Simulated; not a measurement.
SrHfO$_{3}$:
```
SrHfO3
1.0
   -2.85714     2.85714     4.13561
    2.85714    -2.85714     4.13561
    2.85714     2.85714    -4.13561
Sr Hf O
2 2 6
Direct
  0.25000   0.75000   0.50000
  0.75000   0.25000   0.50000
  0.50000   0.50000   0.00000
  0.00000   0.00000   0.00000
  0.69257   0.19257   0.88514
  0.30743   0.80743   0.11486
  0.19257   0.30743   0.50000
  0.80743   0.69257   0.50000
  0.75000   0.75000   0.00000
  0.25000   0.25000   0.00000
```

Relaxed with PBEsol. Independent-particle spectrum: no excitons, no local fields, no scissors shift; 0.1 eV broadening; ε₁ of the summed bands alone.

Question: Tabulate the dielectric function from PBEsol (plane waves, PAW).

Answer: 

```tsv
E (eV)	ε₁ xx	ε₂ xx	ε₁ zz	ε₂ zz
0.0	4.45	0.00	4.58	0.00
0.3	4.46	0.00	4.58	0.00
0.6	4.47	0.00	4.60	0.00
0.9	4.50	0.00	4.63	0.00
1.2	4.54	0.00	4.67	0.00
1.5	4.58	0.00	4.72	0.00
1.8	4.65	0.00	4.79	0.00
2.1	4.72	0.00	4.87	0.00
2.4	4.82	0.00	4.98	0.00
2.7	4.94	0.00	5.11	0.00
3.0	5.09	0.00	5.27	0.00
3.3	5.28	0.00	5.49	0.00
3.6	5.53	0.00	5.77	0.00
3.9	5.88	0.00	6.18	0.00
4.2	6.45	0.07	6.91	0.14
4.5	7.21	0.47	7.69	0.84
4.8	7.72	1.44	7.97	2.02
5.1	7.86	2.44	7.77	3.00
5.4	7.67	3.33	7.45	3.72
5.7	7.48	4.16	7.33	4.32
6.0	7.20	5.15	7.04	5.56
6.3	6.10	6.31	5.72	6.79
6.6	5.00	6.34	4.66	6.15
6.9	4.39	8.12	4.79	7.56
7.2	1.66	6.68	0.47	6.56
7.5	1.38	5.60	1.21	4.88
7.8	1.52	4.64	1.52	4.51
8.1	1.87	5.01	1.76	4.01
8.4	0.97	4.84	1.55	4.20
8.7	0.12	3.54	1.14	3.73
9.0	1.03	2.78	1.28	2.90
9.3	1.80	2.87	2.62	2.64
9.6	1.85	3.59	2.93	4.48
9.9	1.87	3.68	2.08	4.49
10.2	1.47	4.19	1.38	4.66
10.5	1.13	4.24	1.09	4.54
10.8	0.57	4.21	0.73	4.53
11.1	-0.14	4.15	0.42	4.60
11.4	-0.64	3.43	-0.11	4.66
11.7	-0.71	2.89	-1.05	3.81
12.0	-0.71	2.35	-1.27	3.14
```

Question: From ε at 5.5 eV (xx: 7.60 + 3.60i), find n, k, the normal reflectivity and the absorption coefficient.

Answer: n = 2.83, k = 0.636, R = 25 %, α = 2kE/ħc = 350000 cm⁻¹.

With all bands, ε∞ without local fields is 4.62 (xx = yy), 4.75 (zz). DFPT, with local fields, gives 4.44 (xx = yy), 4.58 (zz).

Space group I4/mcm. The first step of the workflow began from a Materials Project structure, measured or hypothetical; the Crystallography Open Database copy checked does not list it. COD files the formula under space group No. 62, 63, 221. Whether it is the stable phase at ambient conditions was not checked. Symmetry was held in the PBEsol relaxation; its stability against distortions is not shown here. No spin polarisation was allowed. Spin–orbit coupling is left out wherever it is not named.

Potentials: the later of the program's two PAW sets.
